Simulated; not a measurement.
ZrC and its competing phases

Computed with an electronic-structure code, DFT PBE, scalar-relativistic, plane waves, PAW. Settings: cutoff 420 eV, Γ-centred meshes spaced at most about 0.3 Å⁻¹, and about 0.25 Å⁻¹ or finer for metals (2π included), Gaussian smearing. No spin polarisation.

Energies over the elements count from the elements' standard structures at the same level, with no fitted energy shifts.

All energies are static (0 K, no zero-point motion). The reference form of C is held partly by dispersion forces, which this level lacks.

The competitors are the elements and 2 reference phases of this chemical system (from databases or known types: Zr10C9, ZrC), relaxed at the same level; other known phases may be missing.

The candidate was reached from: TePt type (P6_3/mmc).

```yaml
crystal:
  lattice:
    - [3.37576, 0.00000, 0.00000]
    - [-1.68788, 2.92349, 0.00000]
    - [0.00000, 0.00000, 5.28230]
  atoms:
    - { symbol: Zr, position: [0.33333, 0.66667, 0.25000] }
    - { symbol: Zr, position: [0.66667, 0.33333, 0.75000] }
    - { symbol: C, position: [0.00000, 0.00000, 0.00000] }
    - { symbol: C, position: [0.00000, 0.00000, 0.50000] }
```

Question: Is it stable, and against what?

Answer: Not the lowest form: another structure of the same formula lies lower. Its formation energy is -0.691 eV/atom. The lowest competing phase at this composition is this:

```csv
phase,space group,source,share of atoms,ΔE_f (eV/atom)
ZrC,Fm-3m (No. 225),textbook type,1.0000,-0.858
```

The candidate lies 167 meV/atom above this phase (168 meV/atom from unrounded values). The same end was reached from a Materials Project cell. It is metastable at best. Whether it is a true minimum wasn't tested by phonons. It has the anti-nickel arsenide type.
